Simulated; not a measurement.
# Settings compared: CaCuSn

The command:

```bash
dft run input.yaml --threads 1 --pin off --max-ram 2560MiB --backend cpu --events-out ev --progress --plain --runs-dir out
```

The input file (plane waves):

```yaml
crystal:
  lattice:
    - [4.51958051, 0.0, 0.0]
    - [0.0, 4.51958051, 0.0]
    - [0.0, 0.0, 7.55847163]
  atoms:
    - { symbol: Sn, position: [0.25, 0.25, 0.7285] }
    - { symbol: Sn, position: [0.75, 0.75, 0.2715] }
    - { symbol: Cu, position: [0.75, 0.25, 0.5] }
    - { symbol: Cu, position: [0.25, 0.75, 0.5] }
    - { symbol: Ca, position: [0.25, 0.25, 0.1678] }
    - { symbol: Ca, position: [0.75, 0.75, 0.8322] }
  symmetry: { tolerance: 0.0003 }
kpoints:
  mp_grid: { grid: [4, 4, 3], shift: [0, 0, 0] }
magnetization:
  spin_polarized: false
scf:
  occupations: { method: fermi_dirac }
hamiltonian:
  pseudopotentials: { kind: paw }
  xc: pbe
basis:
  ecutwfc: 420
output:
  forces: true
  stress: true
  eigenvalues: true
relax:
  max_steps: 40
  cell: {}
```

Origin of the cell: a known structure type with other elements, at an estimated volume, so it need not be a known compound.

The smearing width isn't typed, so it takes its default of 0.1 eV.

Output of this run (shortened):

```
Pseudopotentials: kind: paw
Pseudopotential: Sn, paw, valence charge 14, recommended cutoff 420 eV (normal), Sn.paw
Pseudopotential: Cu, paw, valence charge 19, recommended cutoff 420 eV (normal), Cu.paw
Pseudopotential: Ca, paw, valence charge 10, recommended cutoff 420 eV (normal), Ca.paw
Functional definition: PBE
  exchange = pbe_x(kappa = kappa, mu = beta*pi^2/3)
  correlation = pbe_c(beta = beta)
Crystal: 6 atoms, lattice volume = 154.394 Å³
Basis set: ecut = 420 eV, 3033 PW (Γ), exchange–correlation on 64×64×108 points (8 copies of the dense FFT grid, shifted against one another)
Bands: 52, of which v1, the nominal top of the filled ones, is band 43 counted from 1 (42 counted from 0)
Symmetry: 16 space group operations
Space group: P4/nmm (ITA 129), of the structure as read, at distance tolerance 1.6e-3 Å
[… 7 lines left out …]
Initial density: superposition of atomic densities (neutral atoms: chi_scale 0, normalization atom), corrected by the library's trained network
Functional: x = pbe(κ = 0.804, μ = 0.219515), c = pbe(β = 0.066725)
SCF iter   1: F=—  HF=-28934.672540 eV  Δρ=1.88e-3  dr2=2.34e-2  defer=4
SCF iter   2: F=—  HF=-28934.671984 eV  Δρ=1.25e-3  dr2=1.05e-2  defer=3
SCF iter   3: F=—  HF=-28934.670964 eV  Δρ=1.73e-3  dr2=4.86e-3  defer=3
SCF iter   4: F=—  HF=-28934.670149 eV  Δρ=3.11e-4  dr2=2.77e-4  defer=3
SCF iter   5: F=—  HF=-28934.670134 eV  Δρ=1.02e-4  dr2=2.61e-5  defer=3
SCF iter   6: F=—  HF=-28934.670148 eV  Δρ=2.60e-5  dr2=1.81e-6  defer=3
SCF iter   7: F=—  HF=-28934.670148 eV  Δρ=1.84e-5  dr2=5.38e-7  defer=3
SCF iter   8: F=-28934.670148 eV  HF=-28934.670148 eV  Δρ=7.48e-6  dr2=8.64e-8
relax step   1: F+E_penalty+E_count = -28934.670148 eV  Δ(F+E_penalty+E_count) = +0.000e0 eV  max|allowed force component| = 9.209e-1 eV/Å  Δτ_max = 0.0000 Å  P = -4.472 GPa  Ω = 154.394 Å³ […]
relax step   2: F+E_penalty+E_count = -28935.087529 eV  Δ(F+E_penalty+E_count) = -4.174e-1 eV  max|allowed force component| = 2.716e-1 eV/Å  Δτ_max = 0.1894 Å  P = +0.412 GPa  Ω = 142.167 Å³ […]
relax step   3: F+E_penalty+E_count = -28935.122595 eV  Δ(F+E_penalty+E_count) = -3.507e-2 eV  max|allowed force component| = 1.382e-2 eV/Å  Δτ_max = 0.0565 Å  P = +0.032 GPa  Ω = 142.351 Å³ […]
relax step   4: F+E_penalty+E_count = -28935.127168 eV  Δ(F+E_penalty+E_count) = -4.573e-3 eV  max|allowed force component| = 9.401e-3 eV/Å  Δτ_max = 0.0079 Å  P = +0.016 GPa  Ω = 142.271 Å³ […]
relax step   5: F+E_penalty+E_count = -28935.127111 eV  Δ(F+E_penalty+E_count) = +5.658e-5 eV  max|allowed force component| = 8.900e-3 eV/Å  Δτ_max = 0.0053 Å  P = -0.038 GPa  Ω = 142.550 Å³ […]
relax step   6: F+E_penalty+E_count = -28935.124543 eV  Δ(F+E_penalty+E_count) = +2.568e-3 eV  max|allowed force component| = 8.826e-3 eV/Å  Δτ_max = 0.0000 Å  P = -0.031 GPa  Ω = 142.550 Å³  stress off target by 4.37e-2 GPa […]
SCF 6 converged in 7 iterations: F = -28935.124543 eV  dr2 = 4.82e-11
basis re-selected at this cell: Δ(F+E_penalty+E_count) = +2.568e-3 eV, ΔP = +0.007 GPa vs the last step (what re-selecting the basis moved, of the pressure what is left beyond the Pulay corre […]
SCF converged after 7 iterations
Free energy (F): -28935.124543 eV
Harris-Foulkes:  -28935.124543 eV  (|F-HF|=1.46e-11)
Internal energy: -28935.035745 eV  (E = F + TS)
E sigma→0 (E₀):  -28935.080144 eV
Entropy (-TS):   -0.088797 eV (-14.800 meV/atom)
Fermi energy:    9.701997 eV
--- Per-component energies (eV) ---
  E_band       = -1409.842021
  E_kinetic    = 1531.141188
  E_local      = -16635.695395  (includes V_loc(G=0)·N_el)
  E_nonlocal   = 846.945989
  E_hartree    = 7685.110953
  E_xc         = -1217.345832
  E_vxc        = -764.292501  (∫ρ·V_xc dr)
  E_paw        = -13323.359441  (= ΣΔE_a)
  E_vpaw       = -1758.164381  (= ΣTr[D̂ρ^β])
  E_aug_tail   = 0.000563  (compensation charges beyond the density's cutoff)
  E_ewald      = -7821.833770
  E_smearing   = -0.088797  (= −TS)
  Σ components = -28935.124543   (vs F -28935.124543, Δ=0.00e0)
--- Forces (eV/Å), atoms counted from 1 ---
  atom   1  Sn     0.000000     0.000000     0.008238
  atom   2  Sn     0.000000     0.000000    -0.008238
  atom   3  Cu     0.000000     0.000000     0.000000
  atom   4  Cu     0.000000     0.000000     0.000000
  atom   5  Ca     0.000000     0.000000    -0.008826
  atom   6  Ca     0.000000     0.000000     0.008826
  max |Σ_I F_I| component: 2.08e-17 eV/Å
--- Stress (GPa, compression-positive) ---
       -0.024758       0.000000       0.000000
        0.000000      -0.024758       0.000000
        0.000000       0.000000      -0.043739
  P = ⅓ Tr σ = -0.0311 GPa (-0.311 kbar)
--- Relaxed structure (5 steps of the walk, 5 accepted, 1 SCFs on fresh bases) ---
  F+E_penalty+E_count = -28935.124543 eV   max|allowed force component| = 8.826e-3 eV/Å   (the final SCF, on the basis selected at the relaxed cell)
  cell:  # Å, volume = 142.5497 Å³
    - [4.493399, 0.0, 0.0]
    - [0.0, 4.493399, 0.0]
    - [0.0, 0.0, 7.060190]
  atoms:
    - { symbol: Sn, position: [0.25, 0.25, 0.710364] }
    - { symbol: Sn, position: [0.75, 0.75, 0.289636] }
    - { symbol: Cu, position: [0.75, 0.25, 0.500000] }
    - { symbol: Cu, position: [0.25, 0.75, 0.500000] }
    - { symbol: Ca, position: [0.25, 0.25, 0.189497] }
    - { symbol: Ca, position: [0.75, 0.75, 0.810503] }
```

The same input was run again with these changes:

1. `scf.occupations.method` fermi_dirac → tetrahedron_uncorrected; `basis.ecutwfc` 420 → "800 eV"
2. `kpoints.mp_grid.shift` [0, 0, 0] → [0.5, 0.5, 0.5]; `kpoints.mp_grid.grid` [4, 4, 3] → [2, 2, 2]; `hamiltonian.xc` pbe → revpbe
3. `basis.xc_grid` default → 1; `hamiltonian.hubbard` default → { sites: [{ species: Cu, l: d, u_eff: 8.0 }], double_counting: fll }
4. `relax.max_displacement` default → 2.0; `scf.max_iter` default → 80

```json
{"run": "base", "end": "converged", "SCF iterations": "46", "volume (Å³/atom)": "23.76", "max force component (eV/Å)": "0.009", "moment (μB)": "–", "ΔE(σ→0) (meV/atom)": "0"}
{"run": "1", "end": "converged", "SCF iterations": "56", "volume (Å³/atom)": "23.81", "max force component (eV/Å)": "0.002", "moment (μB)": "–", "ΔE(σ→0) (meV/atom)": "32.89"}
{"run": "2", "end": "converged", "SCF iterations": "34", "volume (Å³/atom)": "24.68", "max force component (eV/Å)": "0.007", "moment (μB)": "–", "ΔE(σ→0) (meV/atom)": "–"}
{"run": "3", "end": "converged", "SCF iterations": "56", "volume (Å³/atom)": "24.08", "max force component (eV/Å)": "0.001", "moment (μB)": "–", "ΔE(σ→0) (meV/atom)": "–"}
{"run": "4", "end": "converged", "SCF iterations": "46", "volume (Å³/atom)": "23.76", "max force component (eV/Å)": "0.009", "moment (μB)": "–", "ΔE(σ→0) (meV/atom)": "0.00"}
```

Energies are compared only where functional, datasets, charge and starting cell are the same.

Not properties of the system: run 2 (too coarse or loose: `kpoints.mp_grid.grid` = [2, 2, 2]).

Caveats of the base run: no moments, though an odd count or open d shells may carry them; the k mesh is coarse if the cell is a metal; the relaxation held the start's symmetry, so the end may be a saddle point.

Run 1: forces and stress under tetrahedra may miss the slope of the energy.
Run 2: forces of this functional can be a tenth off on datasets made under PBE.

Time of the base run: 44 s of wall time on 1 CPU thread(s) of a shared host, from the program's own first density.
